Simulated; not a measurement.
InP:
```yaml
crystal:
  lattice:
    - [4.15257, 0.00000, 0.00000]
    - [-2.07628, 3.59623, 0.00000]
    - [0.00000, 0.00000, 13.59703]
  atoms:
    - { symbol: In, position: [0.66667, 0.33333, 0.00000] }
    - { symbol: P, position: [0.66667, 0.33333, 0.18771] }
    - { symbol: In, position: [0.00000, 0.00000, 0.25012] }
    - { symbol: P, position: [0.00000, 0.00000, 0.43717] }
    - { symbol: In, position: [0.33333, 0.66667, 0.50000] }
    - { symbol: P, position: [0.33333, 0.66667, 0.68771] }
    - { symbol: In, position: [0.00000, 0.00000, 0.75012] }
    - { symbol: P, position: [0.00000, 0.00000, 0.93717] }
```

Tensor components refer to the Cartesian frame of this cell.

**Question.** Give the high-frequency dielectric tensor and the Born effective charge tensors of the independent atoms from DFPT, PBEsol in a plane-wave PAW code.

**Answer.** 
ε∞:
```
11.2  0.00  0.00
0.00  11.2  0.00
0.00  0.00  11.2
```
Z* of atom 1 (In), rows: field, columns: displacement, in e:
```
2.45  0.00  0.00
0.00  2.45  0.00
0.00  0.00  2.54
```
Z* of atom 2 (P), rows: field, columns: displacement, in e:
```
-2.45   0.00   0.00
 0.00  -2.45   0.00
 0.00   0.00  -2.55
```
Z* of atom 3 (In), rows: field, columns: displacement, in e:
```
2.43  0.00  0.00
0.00  2.43  0.00
0.00  0.00  2.55
```
Z* of atom 4 (P), rows: field, columns: displacement, in e:
```
-2.43   0.00   0.00
 0.00  -2.43   0.00
 0.00   0.00  -2.53
```

Space group P6_3mc. The start of the workflow was typed in or built on a structure type; the Crystallography Open Database copy checked does not list it. It is not the phase usual at ambient conditions (space group No. 216). The cell was relaxed with PBEsol under the symmetry of its start; whether a distortion lowers the energy is not shown. Spin–orbit coupling is left out wherever it is not named.

Potentials: the earlier of the program's two PAW sets. The files were generated under PBE; for other functionals the program regenerates the frozen cores, and for LDA and PBEsol the local potential too.
